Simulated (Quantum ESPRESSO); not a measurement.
**Band energies of Ga2BiAs**

```
Ga2BiAs
1.0
    4.23707     0.00000     0.00000
    0.00000     4.23707     0.00000
    0.00000     0.00000     6.01294
Ga As Bi
2 1 1
Direct
  0.50000   0.00000   0.72472
  0.00000   0.50000   0.27528
  0.50000   0.50000   0.50000
  0.00000   0.00000   0.00000
```

PBE (stringent potentials; Quantum ESPRESSO, PseudoDojo norm-conserving, 114 Ry, no spin-orbit coupling); path ΓXMΓZRAZ,XR,MA; energies in eV from the Fermi level.

| k (1/Å) | point | band 40 | band 41 | band 42 | band 43 | band 44 | band 45 | band 46 | band 47 |
|---|---|---|---|---|---|---|---|---|---|
| 0.00 | Γ | -2.86 | -2.86 | -1.00 | -0.15 | 0.07 | 0.07 | 0.93 | 1.20 |
| 0.62 |  | -5.25 | -3.65 | -2.78 | -2.10 | -0.53 | 1.27 | 2.39 | 4.11 |
| 0.74 | X | -5.67 | -3.35 | -3.25 | -2.01 | -0.62 | 1.34 | 2.50 | 4.38 |
| 1.17 |  | -6.32 | -3.08 | -2.92 | -2.79 | -2.21 | 1.62 | 1.72 | 2.16 |
| 1.48 | M | -6.90 | -2.97 | -2.67 | -2.67 | -2.35 | 0.66 | 1.12 | 1.12 |
| 1.69 |  | -6.41 | -3.14 | -2.89 | -2.52 | -2.34 | 0.91 | 1.28 | 1.81 |
| 2.22 |  | -3.54 | -3.37 | -2.57 | -0.98 | -0.82 | 1.45 | 2.20 | 2.26 |
| 2.53 | Γ | -2.86 | -2.86 | -1.00 | -0.15 | 0.07 | 0.07 | 0.93 | 1.20 |
| 2.79 |  | -2.68 | -2.68 | -2.65 | -0.52 | -0.52 | 0.73 | 1.45 | 1.72 |
| 3.05 | Z | -4.52 | -2.40 | -2.40 | -1.09 | -1.09 | 0.92 | 1.56 | 2.49 |
| 3.37 |  | -5.17 | -2.25 | -2.25 | -1.68 | -0.88 | 1.22 | 2.00 | 2.98 |
| 3.80 | R | -6.37 | -1.98 | -1.32 | -1.20 | -0.49 | -0.12 | 0.28 | 3.67 |
| 3.90 |  | -6.36 | -2.30 | -1.38 | -1.27 | -1.08 | 0.25 | 0.84 | 3.75 |
| 4.43 |  | -6.70 | -3.67 | -3.51 | -3.02 | -2.97 | 3.37 | 3.43 | 4.11 |
| 4.54 | A | -6.75 | -3.45 | -3.45 | -3.33 | -3.17 | 3.72 | 3.72 | 4.25 |
| 4.89 |  | -6.30 | -3.81 | -3.46 | -2.00 | -1.86 | 2.18 | 2.23 | 4.45 |
| 5.32 |  | -5.00 | -2.85 | -2.27 | -1.53 | -0.98 | 1.65 | 2.31 | 2.95 |
| 5.59 | Z | -4.52 | -2.40 | -2.40 | -1.09 | -1.09 | 0.92 | 1.56 | 2.49 |
| 5.59 | X | -5.67 | -3.35 | -3.25 | -2.01 | -0.62 | 1.34 | 2.50 | 4.38 |
| 5.69 |  | -5.76 | -3.18 | -3.10 | -2.01 | -0.61 | 1.27 | 2.35 | 4.16 |
| 6.11 | R | -6.37 | -1.98 | -1.32 | -1.20 | -0.49 | -0.12 | 0.28 | 3.67 |
| 6.11 | M | -6.90 | -2.97 | -2.67 | -2.67 | -2.35 | 0.66 | 1.12 | 1.12 |
| 6.63 | A | -6.75 | -3.45 | -3.45 | -3.33 | -3.17 | 3.72 | 3.72 | 4.25 |

At this level the gap is closed or nearly so: along the path the highest valence and lowest conduction bands touch, or overlap by less than 0.6 eV, a zero-gap or semimetallic result; the valence top lies at Γ, the conduction bottom at R, 0.20 eV lower. Semilocal functionals close the gaps of some narrow-gap semiconductors, so this alone doesn't show that the compound has none.

Spin-orbit coupling is left out; with 6p states at a band edge it can lower the gap by many tenths of an eV, most of a small gap.

Geometry relaxed with PBEsol.

The structure is a Materials Project entry; no match was found in the copy of COD used, and its stability was not checked.
